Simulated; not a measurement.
PaSb (rocksalt structure)

The computed numbers are results of PBEsol, scalar-relativistic (collinear spin) in a plane-wave PAW code at 420 eV, Γ-centred 8×8×8 mesh, 0.05 eV Gaussian smearing; PAW files: the program's generated set soft_2.

```
Pa Sb
1.0
     0.00000    3.04474    3.04474
     3.04474    0.00000    3.04474
     3.04474    3.04474    0.00000
Pa Sb
1 1
Direct
  0.50000 0.50000 0.50000
  0.00000 0.00000 0.00000
```

The cell was built from a prototype; rock salt is the usual structure of such lanthanide and actinide compounds.

Magnetic state: non-magnetic, site spin moments none.

The cell above was scaled in volume, its shape and atoms being fixed by the lattice's symmetry. Energies are counted from the cell above.

Cell and atoms are those of this level's equilibrium.

| V (Å³/atom) | ΔE (meV/atom) | P from the stress (GPa) |
| --- | --- | --- |
| 27.097 | 15.59 | 4.52 |
| 27.661 | 3.87 | 2.17 |
| 28.226 | 0.00 | 0.07 |
| 28.790 | 3.14 | -1.81 |
| 29.355 | 12.55 | -3.49 |

Q: Do the energies and the pressures agree? Compare −ΔE/ΔV between neighbouring points (1 meV/Å³ = 0.1602 GPa) with the mean of their pressures.

A: 
| interval (Å³/atom) | −ΔE/ΔV (GPa) | mean P (GPa) |
| --- | --- | --- |
| 27.10 to 27.66 | 3.3 | 3.3 |
| 27.66 to 28.23 | 1.1 | 1.1 |
| 28.23 to 28.79 | -0.9 | -0.9 |
| 28.79 to 29.36 | -2.7 | -2.6 |
They differ by 0.02 GPa at most.

Q: What do the two routes give for V0, B0 and B0′?

A: A third-order Birch–Murnaghan fit of the energies: V0 = 28.24 Å³/atom, B0 = 99 GPa, B0′ = 4.6. A polynomial of P in ln V, with B = −dP/d ln V at P = 0: V0 = 28.25 Å³/atom, B0 = 99 GPa, B0′ = 4.6.

B0·V0 = 99.1 GPa × 28.24 Å³ = 17.47 eV/atom sets the scale: near the minimum ΔE ≈ ½ B0 V0 x², with x = V/V0 − 1, and a pressure of 1.0 GPa squeezes the volume by about 1 %. At the ends of the curve: x = −4.1 % predicts 14.4 meV/atom and the run gives 15.6; x = +3.9 % predicts 13.5 meV/atom and the run gives 12.5. The curve is steeper than the parabola on the compressed side and flatter on the expanded side: the bulk modulus rises with pressure.

Spin–orbit coupling, which matters for such heavy elements, is left out. The starting moments died out; a magnetic state reached from other starts isn't excluded. The run is a metal.

Time and hardware: 5 of the runs behind this (inputs of 2 atoms) took 2.9 to 7 s of wall time each (median 3.5 s), on 4 threads of Arm Neoverse V2. Launch command: `dft run input.yaml --threads 4 --pin off --max-ram 4096MiB --backend cpu --events-out ev --progress --plain --runs-dir out`. The hosts were shared, and the program was a development build.
